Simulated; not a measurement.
Here is the system:

CoZrSe2:
```cif
data_CoSe2Zr
_chemical_formula_sum 'Se2 Zr1 Co1'
_space_group_name_H-M_alt 'P 1'
_space_group_IT_number 1
_cell_length_a 3.60736
_cell_length_b 3.60736
_cell_length_c 6.01847
_cell_angle_alpha 90.000
_cell_angle_beta 90.000
_cell_angle_gamma 120.000
loop_
_space_group_symop_operation_xyz
  'x, y, z'
loop_
_atom_site_label
_atom_site_type_symbol
_atom_site_fract_x
_atom_site_fract_y
_atom_site_fract_z
_atom_site_occupancy
Se1 Se 0.66667 0.33333 0.71149 1
Zr1 Zr 0.00000 0.00000 0.00000 1
Se2 Se 0.33333 0.66667 0.28851 1
Co1 Co 0.00000 0.00000 0.50000 1
```
The run is spin-polarised.

This is the PBE+D3(BJ)-relaxed structure.

Q: All from PBE+D3(BJ) (plane waves, PAW), unless another level is named. Give the magnetic order.

A: ferromagnetic.

Q: And the Bader charges?

A: Se -0.92, Zr +1.50, Co +0.35 e.

Space group P-3m1. A made-up cell: these elements were put on the sites of a structure type; neither database checked (COD, Materials Project) lists it. Whether it is the stable phase at ambient conditions was not checked. The PBE+D3(BJ) relaxation kept the symmetry of its start; its stability against distortions is not shown here. Magnetic state: ferromagnetic, chosen from 3 collinear starts compared on coarse meshes (ties went to the first, and starts can fall back to one state), not a proven ground state. No Hubbard U is applied.

Potentials: the later of the program's two PAW sets.
